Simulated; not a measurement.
Q: TiRu (CsCl type, space group No. 221) is relaxed with r²SCAN (plane waves, PAW). What lattice parameters of the conventional cell result?

A: a = 3.066 Å.

Space group Pm-3m (CsCl type). The first step of the workflow began from a Materials Project structure, measured or hypothetical; the Crystallography Open Database files this formula in space group No. 221, but the cells were not matched. Its standing as an ambient phase is unchecked. The r²SCAN relaxation kept the symmetry of its start; whether a distortion lowers the energy is not shown. No spin polarisation was allowed.

Potentials: the later of the program's two PAW sets.
